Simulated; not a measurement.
ZrIr3:
```xyz
4
Lattice="3.9769 0.0000 0.0000 0.0000 3.9769 0.0000 0.0000 0.0000 3.9769" Properties=species:S:1:pos:R:3 pbc="T T T"
Zr     0.0000     0.0000     0.0000
Ir     1.9885     1.9885     0.0000
Ir     0.0000     1.9885     1.9885
Ir     1.9885     0.0000     1.9885
```

Relaxed with PBE. Special points in fractions of this cell's reciprocal vectors: Γ (0.000, 0.000, 0.000); X (0.000, 0.500, 0.000); M (0.500, 0.500, 0.000); R (0.500, 0.500, 0.500).

### Question
List the band energies nearest the Fermi level at these points for plane-wave PAW PBE.

### Answer
In eV from the Fermi level; about four levels below and three above (degenerate sets whole), none deeper than 8.9 eV; points with the same levels are listed once.

```
k                                below                above
-  -----------------------------------  -------------------
Γ        -2.17 -2.17 -2.17 -0.01 -0.01  1.25 1.80 1.80 1.80
X              -1.60 -1.14 -1.02 -1.02       0.32 1.68 1.68
M              -1.51 -1.51 -0.72 -0.62       2.47 2.47 2.92
R  -2.23 -2.23 -2.23 -1.62 -1.62 -0.09       1.10 1.10 1.10
```

Space group Pm-3m (Cu3Au type). The first step of the workflow began from a Materials Project structure, measured or hypothetical; the Crystallography Open Database files this formula in space group No. 221, but the cells were not matched. Whether it is the stable phase at ambient conditions was not checked. Symmetry was held in the PBE relaxation; its stability against distortions is not shown here. No spin polarisation was allowed. Spin–orbit coupling is left out wherever it is not named.

Potentials: the later of the program's two PAW sets.
